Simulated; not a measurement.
An input:

Input:
```yaml
crystal:
  lattice:
    - [0.0, 3.0664292573, 3.0664292573]
    - [3.0664292573, 0.0, 3.0664292573]
    - [3.0664292573, 3.0664292573, 0.0]
  atoms:
    - { symbol: Se, position: [0.75, 0.75, 0.75] }
    - { symbol: Hg, position: [0.0, 0.0, 0.0] }
kpoints:
  mp_grid: { grid: [12, 12, 12] }
  band_path:
    path:
      - [[0.0, 0.0, 0.0], [0.5, 0.0, 0.5], [0.625, 0.25, 0.625]]  # Γ-X-U
      - [[0.375, 0.375, 0.75], [0.0, 0.0, 0.0], [0.5, 0.5, 0.5], [0.5, 0.25, 0.75], [0.5, 0.0, 0.5]]  # K-Γ-L-W-X
    npoints: 18
basis: { xc_grid: 2 }
hamiltonian:
  xc: pbesol
  pseudopotentials: { kind: paw }
scf:
  n_extra_bands: 8
  convergence: { dr2_threshold: 0.0000000001 }
  occupations: { method: gaussian, width: 0.05 }
checkpoint: { write: metal.run }
output:
  forces: true
  stress: true
  eigenvalues: true
  cutoff_correction: 700 eV
  dos:
    e_range: [-15.0, 12.0]
    de: 0.05
    nscf_kmesh: { grid: [18, 18, 18] }
    projected: { site_lists: { cell: [Hg, Se] } }
```

Problem. How many symmetry operations and irreducible k-points will the run report?

Solution. 24 operations, 72 of 1728 k-points.

Problem. With a cutoff of 420 eV, how many plane waves at Γ?

Solution. 1139.

It took very roughly 30 core-seconds on shared server cores.

Space group F-43m (zinc blende). The cell was relaxed with PBEsol under the symmetry of its start. Scalar-relativistic: spin–orbit coupling is off unless named, which matters more the heavier the elements.

Potentials: the later of the program's two PAW sets.

The program is a plane-wave DFT code.
